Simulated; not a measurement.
Task: Each is relaxed and computed with r²SCAN (plane waves, PAW). Which is the only metal?
A. Pr2SiRh3, R-3m (Pr on 6c, Si on 3a, Rh on 9d)
B. NaPrSe2, R-3m (Na on 3b, Pr on 3a, Se on 6c)
C. RbPrSe2, R-3m (Rb on 3a, Pr on 3b, Se on 6c)
D. KPrS2, R-3m (Pr on 3b, K on 3a, S on 6c)

Result: A, Pr2SiRh3, R-3m (Pr on 6c, Si on 3a, Rh on 9d). Pr2SiRh3: metal; RbPrSe2: gap 0.93 eV (indirect); KPrS2: gap 0.99 eV (indirect); NaPrSe2: gap 0.83 eV (indirect). Caveat: open 4f shells can settle in a state that is not the lowest. Spin orders computed, not proven ground states: Pr2SiRh3, R-3m (Pr on 6c, Si on 3a, Rh on 9d) ferromagnetic; RbPrSe2, R-3m (Rb on 3a, Pr on 3b, Se on 6c) ferromagnetic; KPrS2, R-3m (Pr on 3b, K on 3a, S on 6c) ferromagnetic; NaPrSe2, R-3m (Na on 3b, Pr on 3a, Se on 6c) ferromagnetic. Standing as an ambient phase not checked: Pr2SiRh3, R-3m (Pr on 6c, Si on 3a, Rh on 9d); RbPrSe2, R-3m (Rb on 3a, Pr on 3b, Se on 6c); KPrS2, R-3m (Pr on 3b, K on 3a, S on 6c); NaPrSe2, R-3m (Na on 3b, Pr on 3a, Se on 6c). Perhaps ordered models of mixed-site phases: NaPrSe2, R-3m (Na on 3b, Pr on 3a, Se on 6c). All cells were relaxed under the symmetry of their starts (and spin orders); stability against distortions was not tested throughout. No Hubbard U is applied. Scalar-relativistic: spin–orbit coupling is off unless named, which matters more the heavier the elements.

Potentials: the later of the program's two PAW sets.
